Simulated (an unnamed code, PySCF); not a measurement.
### Question
Name substances whose values fall in all of these windows: orbital gap 5.8 to 8.6 eV (PBE/def2-TZVPD, PySCF); vertical ionisation energy (to the doublet) 9.9 to 14 eV (CCSD(T)/CBS(def2-TZVPPD,def2-QZVPPD), the unnamed code); mean static polarisability 19 to 26 bohr³ (PBE/def2-TZVPD, PySCF).

### Answer
This is not unique; one that fits is 

| substance | orbital gap | vertical ionisation energy (to the doublet) | mean static polarisability | conditions |
|---|---|---|---|---|
| H2BN (SMILES B=N) | 6.93 eV | 11.53 eV | 23.6 bohr³ | gas phase, geometry B3LYP-D3(BJ)/def2-TZVPD; geometry B3LYP-D3(BJ)/def2-TZVP (unnamed code). Frozen core, no spin-orbit coupling |

Stability and synthesis are not judged here.
